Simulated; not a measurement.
The relaxed structure here is a generated cell of SnSe: the first start was made by placing the elements on the sites of a structure type, and the end was not matched to a known phase here, so it may be hypothetical. Known forms of SnSe include space group No. 62.

The end point of a relaxation of SnSe. The numbers are results of r2SCAN (plane waves to 500 eV, PAW, scalar-relativistic), not measurements.

```xyz
6
Lattice="7.3340 0.0000 0.0000 -3.6670 6.3514 0.0000 0.0000 0.0000 3.7900" Properties=species:S:1:pos:R:3 pbc="T T T"
Se     3.6670     0.0000     0.0000
Se     1.8335     3.1757     0.0000
Se    -1.8335     3.1757     0.0000
Sn     0.0000     0.0000     0.0000
Sn     0.0000     4.2343     1.8950
Sn     3.6670     2.1171     1.8950
```

Question: Determine the symmetry and give the standard cell with its independent sites.

Answer: Space group P6/mmm (No. 191); a = b = 7.334 Å, c = 3.790 Å, α = β = 90.00°, γ = 120.00°

| atom | site | symmetry | x | y | z |
|---|---|---|---|---|---|
| Se | 3f | mmm | 0.0000 | 0.5000 | 0.0000 |
| Sn | 1a | 6/mmm | 0.0000 | 0.0000 | 0.0000 |
| Sn | 2d | -6m2 | 0.3333 | 0.6667 | 0.5000 |

Question: Give the shortest distances between elements (the closest pairs, up to four, under 3.6 Å).

Answer: Se–Sn 2.84 Å.

```yaml
volume_per_atom: 29.42 Å³
band_gap: no gap (metallic)
Density of states at the Fermi level: about 0.54 states/eV/atom (0.05 eV Fermi–Dirac broadening, 8×8×12 k-mesh)
```

No spin polarisation in the result.

The run could not lose the symmetry of its start, so the end can be a saddle point.

All atoms sit on sites fixed by symmetry, so only the cell could relax.
